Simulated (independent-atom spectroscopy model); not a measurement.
**Ion backscattering of Li₂NbFe₃O₈**

Material: Li₂NbFe₃O₈, density 4.358 g/cm³ (from a DFT-relaxed cell). Calculated for a thin film: kinematic factor at the mean atomic weight, Rutherford cross section in the laboratory frame with L'Ecuyer screening, area = atoms × cross section. Energy loss, isotope splitting and nuclear resonances are left out, resolution is ideal, and atoms about as light as the ion give no peak.

Input settings:

```yaml
task: "rbs"
elements: ["Li", "Nb", "Fe", "O"]
counts: [2, 1, 3, 8]
density: 4.358   # g/cm^3
ion: "He"
ion_energy: 1.0   # MeV
scattering_angle: 160   # deg
```

Conditions: 1 MeV ⁴He ions, scattering angle 160°.

| energy (keV) | assignment | relative intensity | kinematic factor | cross section (b/sr) |
| --- | --- | --- | --- | --- |
| 77 | Li | 0.42 | 0.0773 | 0.0230 |
| 371 | O | 22.7 | 0.3708 | 0.312 |
| 757 | Fe | 100.0 | 0.7569 | 3.66 |
| 846 | Nb | 82.9 | 0.8460 | 9.10 |

Task: How do the shares of the listed intensity compare with the atomic fractions?

Result: Fe: 48.5 % of the intensity, 21.4 % of the atoms; Nb: 40.2 % of the intensity, 7.1 % of the atoms; O: 11.0 % of the intensity, 57.1 % of the atoms; Li: 0.2 % of the intensity, 14.3 % of the atoms. The Rutherford cross section grows roughly as Z².
